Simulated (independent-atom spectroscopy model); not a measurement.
## X-ray reflectivity of InP / Si

Simulated: specular X-ray reflectivity by Parratt recursion with Névot-Croce roughness and Henke factors; no beam divergence or background; θ is the grazing angle of incidence, not 2θ. Photon energy 8047.8 eV; layers from the top.

```tsv
layer	density (g/cm³)	thickness (nm)	roughness of its top (nm)
InP	4.78	50.2	0.28
Si	2.33	substrate	0.16
```

| θ (°) | log₁₀ R |
| --- | --- |
| 0.07 | -0.02 |
| 0.09 | -0.02 |
| 0.11 | -0.03 |
| 0.13 | -0.04 |
| 0.15 | -0.04 |
| 0.17 | -0.05 |
| 0.19 | -0.06 |
| 0.21 | -0.07 |
| 0.23 | -0.09 |
| 0.25 | -0.11 |
| 0.27 | -0.15 |
| 0.29 | -0.25 |
| 0.31 | -0.56 |
| 0.33 | -0.75 |
| 0.35 | -1.12 |
| 0.37 | -1.06 |
| 0.39 | -1.43 |
| 0.41 | -1.51 |
| 0.43 | -1.41 |
| 0.45 | -1.76 |
| 0.47 | -1.95 |
| 0.49 | -1.71 |
| 0.51 | -1.88 |
| 0.53 | -2.33 |
| 0.55 | -2.11 |
| 0.57 | -2.00 |
| 0.59 | -2.29 |
| 0.61 | -2.64 |
| 0.63 | -2.31 |
| 0.65 | -2.26 |
| 0.67 | -2.61 |
| 0.69 | -2.88 |
| 0.71 | -2.52 |
| 0.73 | -2.48 |
| 0.75 | -2.84 |
| 0.77 | -3.12 |
| 0.79 | -2.74 |
| 0.81 | -2.68 |
| 0.83 | -3.00 |
| 0.85 | -3.35 |
| 0.87 | -2.95 |
| 0.89 | -2.84 |
| 0.91 | -3.12 |
| 0.93 | -3.57 |
| 0.95 | -3.18 |
| 0.97 | -3.00 |
| 0.99 | -3.21 |
| 1.01 | -3.72 |
| 1.03 | -3.43 |
| 1.05 | -3.16 |
| 1.07 | -3.29 |
| 1.09 | -3.80 |
| 1.11 | -3.69 |
| 1.13 | -3.34 |
| 1.15 | -3.37 |
| 1.17 | -3.81 |
| 1.19 | -3.98 |
| 1.21 | -3.53 |
| 1.23 | -3.46 |
| 1.25 | -3.80 |

The reflectivity stays below one half from 0.31° on. Away from its ends the grid shows 12 minima deeper than 0.02 in log₁₀ R, and log₁₀ R is -3.8 at 1.25°.
